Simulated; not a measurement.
## Is this InP2 stable against decomposition?

The calculation used DFT PBE, scalar-relativistic, plane waves, PAW. All cells share a 420 eV cutoff and Γ-centred k meshes spaced at most about 0.3 Å⁻¹ (about 0.25 or finer for metals, 2π included). No spin polarisation.

The zero of energy is the elements' standard structures at the same level; no fitted shifts are applied. The references include black phosphorus.

These are static total energies at zero pressure. In InP2 P-6m2 an odd number of electrons in the primitive cell allows no gap without spin; a larger cell or a magnetic state could open one. The reference form of P is held partly by dispersion forces, which this level lacks.

The competitors are the elements and 2 reference phases of this chemical system (from databases or known types: InP, InP3), relaxed at the same level; other known phases may be missing.

The candidate was reached from: 4-, 6-connected net, elements by coordination.

```yaml
crystal:
  lattice:
    - [3.99237, 0.00000, 0.00000]
    - [-1.99619, 3.45750, 0.00000]
    - [0.00000, 0.00000, 5.07365]
  atoms:
    - { symbol: In, position: [0.00000, 0.00000, 0.00000] }
    - { symbol: P, position: [0.66667, 0.33333, 0.70564] }
    - { symbol: P, position: [0.66667, 0.33333, 0.29436] }
```

Question: Where does it stand against these competitors?

Answer: Not stable. Its formation energy is 0.117 eV/atom. The lowest competing mixture at this composition is this:

```csv
phase,space group,source,share of atoms,ΔE_f (eV/atom)
P,-,element,0.3333,-0.0005
InP,F-43m (No. 216),Materials Project,0.6667,-0.245
```

The lowest database cell of P (-0.0005) lies slightly below the reference, hence the non-zero entry.

The mixture lies at -0.164 eV/atom, and the candidate lies 0.28 eV/atom above it. The candidate matches no cell in the subsets of the Crystallography Open Database and the Materials Project at hand. The margin is far too high for a likely synthesis. It holds P–P pairs (shortest 2.09 Å).
